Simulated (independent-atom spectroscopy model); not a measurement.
LaTe: photoelectron survey

Material: LaTe, density 6.684 g/cm³ (from a cell in the Crystallography Open Database). Simulated without chemical shifts from Dirac-Slater cross sections, dipole angular factors and TPP-2M paths; analyser transmission is flat. The TPP-2M gap parameter is set to 0, which shortens the paths if the solid is an insulator. At this photon energy non-dipole terms are ignored and TPP-2M is extrapolated. Listed are full shells bound by more than 14 eV, with kinetic energy above 150 eV and area above 1 % of the strongest (a doublet is listed only if both partners pass the cuts on binding and kinetic energy, and then whole if its stronger partner passes 1 %); Auger lines and the 2s levels of N, O and F are left out, and shallow levels are bands in real solids.

Conditions: photon energy 9251.7 eV, 54.7° between source and analyser.

```
binding energy (eV)  assignment  relative intensity
               16.8    La 5p3/2                 1.1
               19.3    La 5p1/2                0.65
              102.5    La 4d5/2                 2.0
              103.3       Te 4p                 6.7
              105.3    La 4d3/2                 1.5
              169.4       Te 4s                 3.7
              196.0    La 4p3/2                 6.9
              205.8    La 4p1/2                 4.1
              274.7       La 4s                 5.2
              573.0    Te 3d5/2                 5.4
              583.4    Te 3d3/2                 3.9
              820.8    Te 3p3/2                21.1
              836.0    La 3d5/2                 9.9
              853.0    La 3d3/2                 7.3
              870.8    Te 3p1/2                12.2
             1006.0       Te 3s                16.1
             1128.0    La 3p3/2                30.1
             1209.0    La 3p1/2                17.5
             1362.0       La 3s                20.0
             4341.0    Te 2p3/2                84.8
             4612.0    Te 2p1/2                47.7
             4939.0       Te 2s                45.5
             5483.0    La 2p3/2               100.0
             5891.0    La 2p1/2                54.2
             6266.0       La 2s                40.5
```

Question: How do the shares of the listed intensity compare with the atomic fractions?

Answer: La: 54.9 % of the intensity, 50.0 % of the atoms; Te: 45.1 % of the intensity, 50.0 % of the atoms. Subshell cross sections and mean free paths differ from peak to peak.
